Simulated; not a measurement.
CdI2:
```
CdI2
1.0
    4.16333     0.00000     0.00000
   -2.08166     3.60555     0.00000
    0.00000     0.00000    13.31439
Cd I
2 4
Direct
  0.33333   0.66667   0.49996
  0.66667   0.33333   0.99996
  0.00000   0.00000   0.62707
  0.00000   0.00000   0.12707
  0.66667   0.33333   0.37298
  0.33333   0.66667   0.87298
```

Relaxed with LDA.

Problem. Give the Bader charges and basin volumes of the independent atoms, plane-wave PAW LDA.

Solution. 

```json
[
 {"atom": "Cd1", "Bader charge (e)": "+0.69", "Bader volume (Å³)": "18.8"},
 {"atom": "I3", "Bader charge (e)": "-0.35", "Bader volume (Å³)": "40.6"},
 {"atom": "I5", "Bader charge (e)": "-0.35", "Bader volume (Å³)": "40.5"}
]
```

Space group P6_3mc. The workflow started from a Materials Project entry (that database holds measured and hypothetical structures alike); the Crystallography Open Database files this formula in space group No. 186, but the cells were not matched. Its standing as an ambient phase is unchecked. The cell was relaxed with LDA under the symmetry of its start; its stability against distortions is not shown here. A crystal of weakly bound layers computed without a dispersion correction: the cell and the soft elastic constants depend strongly on that. Scalar-relativistic: spin–orbit coupling is off unless named, which matters more the heavier the elements.

Potentials: the later of the program's two PAW sets.
